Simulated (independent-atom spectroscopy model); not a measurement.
## Er₁₆In₄Ir₄O: electron backscattering and penetration

Material: Er₁₆In₄Ir₄O, density 10.567 g/cm³ (from a DFT-relaxed cell). Monte Carlo simulation with 6000 electron tracks, free-atom Dirac elastic cross sections and the Joy-Luo stopping power; no straggling, secondaries or channelling.

Beam tilt 45° from the normal.

| beam (keV) | backscatter coefficient | mean exit energy / beam energy | depth holding 99 % of tracks (nm) | median deposition depth (nm) | radius holding 90 % of exits (nm) |
| --- | --- | --- | --- | --- | --- |
| 20 | 0.55 | 0.80 | 900 | 240 | 470 |
| 25 | 0.54 | 0.80 | 1300 | 340 | 690 |
| 50 | 0.56 | 0.81 | 3800 | 1100 | 2100 |

Run: 2.3 s of CPU time on 1 thread of Intel(R) Xeon(R) Processor @ 2.60GHz (shared host), peak memory 0.87 GiB.
